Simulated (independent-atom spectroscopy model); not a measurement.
Model calculation of the refractive index n = 1 − δ + i β from Henke atomic scattering factors, independent atoms; the tables cover 30 eV to 30 keV.

The intended calculation: NiPH₆NO₅, density 2.752 g/cm³, photon energy 524.9 eV.

**Question.** This was typed. What does the program do?

```yaml
formula: NiPH6NO5
density: 0.2752   # g/cm3
photon_energy: 524.9   # eV
```

**Answer.** It runs and returns δ = 1.390e-04, β = 2.716e-05. The density was typed ten times too small, and δ and β scale with it. The sound input gives δ = 1.390e-03 and β = 2.716e-04.
